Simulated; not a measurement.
Total density of states per atom from the unnamed program at the PBE level (PAW), in 0.25 eV bins, energy from the Fermi level:

```
E (eV) | states/eV/atom
    -7.85 |  0.00
    -7.60 |  0.00
    -7.35 | # 0.08
    -7.10 | ####################### 3.24
    -6.85 | ############### 2.12
    -6.60 | ############################## 4.21
    -6.35 | ## 0.34
    -6.10 |  0.00
    -5.85 |  0.00
    -5.60 |  0.00
    -5.35 |  0.00
    -5.10 |  0.00
    -4.85 | # 0.17
    -4.60 | ##### 0.65
    -4.35 | #### 0.63
    -4.10 | ## 0.26
    -3.85 | ### 0.49
    -3.60 | ###### 0.78
    -3.35 | ### 0.39
    -3.10 | ## 0.30
    -2.85 | #### 0.54
    -2.60 | #### 0.56
    -2.35 | ##### 0.69
    -2.10 | ###### 0.86
    -1.85 | ###### 0.86
    -1.60 | ##### 0.71
    -1.35 | ##### 0.76
    -1.10 | ######## 1.14
    -0.85 | ########## 1.34
    -0.60 | #### 0.50
    -0.35 | ## 0.30
    -0.10 | # 0.09
     0.15 |  0.00
     0.40 |  0.01
     0.65 |  0.01
     0.90 |  0.02
     1.15 |  0.03
     1.40 |  0.05
     1.65 |  0.06
     1.90 | # 0.08
     2.15 | # 0.09
     2.40 | # 0.10
     2.65 | # 0.13
     2.90 | # 0.17
     3.15 | ## 0.22
     3.40 | ## 0.28
     3.65 | ### 0.37
     3.90 | ## 0.33
     4.15 | ## 0.32
     4.40 | ## 0.31
     4.65 | ## 0.30
```

### Question
Pick the material that matches.
(A) Y2N, anti-CdI2 type
(B) CdInNO, P3m1 (In on 1b, Cd on 1c, O on 1b, N on 1c)
(C) ZnSnN2, R-3m (Zn on 3a, Sn on 3b, N on 6c)
(D) Mg3SnO, anti-perovskite

### Answer
B, CdInNO, P3m1 (In on 1b, Cd on 1c, O on 1b, N on 1c). Within 0.5 eV of the Fermi level: N 2p 68 %, O 2p 19 %. Projections are on Löwdin-orthogonalised atomic valence shells; empty p or d shells of many metals are not among them.

The start of the workflow was typed in or built on a structure type; neither database checked (COD, Materials Project) lists it. Its standing as an ambient phase is unchecked. Symmetry was held in the PBE relaxation; whether a distortion lowers the energy is not shown. Spin–orbit coupling is left out wherever it is not named.

Potentials: the earlier of the program's two PAW sets.
